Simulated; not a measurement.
## Stability test of a Mn₃Be cell

The calculation used DFT PBE, scalar-relativistic, plane waves, PAW. Cutoff 420 eV; k points 10×10×10 on the computed 8-atom cell (Γ-centred); Gaussian smearing, width 0.10 eV; no spin polarisation.

The cell below (8 atoms, Pm-3n (No. 223)) is relaxed within its symmetry. It is a trial structure, and others of Mn₃Be can lie lower.

```yaml
crystal:
  lattice:
    - [4.29927, 0.00000, 0.00000]
    - [0.00000, 4.29927, 0.00000]
    - [0.00000, 0.00000, 4.29927]
  atoms:
    - { symbol: Be, position: [0.00000, 0.00000, 0.00000] }
    - { symbol: Be, position: [0.50000, 0.50000, 0.50000] }
    - { symbol: Mn, position: [0.00000, 0.50000, 0.25000] }
    - { symbol: Mn, position: [0.00000, 0.50000, 0.75000] }
    - { symbol: Mn, position: [0.25000, 0.00000, 0.50000] }
    - { symbol: Mn, position: [0.75000, 0.00000, 0.50000] }
    - { symbol: Mn, position: [0.50000, 0.75000, 0.00000] }
    - { symbol: Mn, position: [0.50000, 0.25000, 0.00000] }
```

For the test it was strained at random by about 1.5 %, the atoms were moved at random (σ = 0.10 Å), and all was relaxed without symmetry on a coarse k mesh with 0.1 eV smearing.

The k mesh leaves about 4 meV/atom of noise in metals.

Problem. What happens?

Solution. It returns to Pm-3n (No. 223), within 1 meV/atom of the start's energy. No instability shows in this cell, though one random start can't exclude a very soft mode.

Cost: 3 runs of about 4.9 core-minutes in all, on Intel Xeon Platinum 8488C (Sapphire Rapids) (shared hosts).